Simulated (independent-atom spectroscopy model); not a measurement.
Calculated for a thin film: kinematic factor at the mean atomic weight, Rutherford cross section in the laboratory frame with L'Ecuyer screening, area = atoms × cross section. Energy loss, isotope splitting and nuclear resonances are left out, resolution is ideal, and atoms about as light as the ion give no peak. Conditions: 2.3 MeV ⁴He ions, scattering angle 120°.

Question: Which composition gives this spectrum?

```tsv
energy (keV)	relative intensity
1495	11.5
1874	23.3
2111	100.0
```

In this model the signal per atom, relative to the largest, is 0.0575 for the peak at 1495, 0.233 for the peak at 1874, 1.00 for the peak at 2111.

A. CeSi₂Ni
B. CeSi₂Ni₉
C. Ce₂Si₉Ni₁₇
D. Ce₂Si₅Ni₁₇

Answer: A. Assignments: 1495 Si, 1874 Ni, 2111 Ce. Intensity over signal per atom gives Si 11.5/0.0575 ≈ 200, Ni 23.3/0.233 ≈ 100, Ce 100.0/1.00 ≈ 100, in the ratio 2 : 1 : 1.
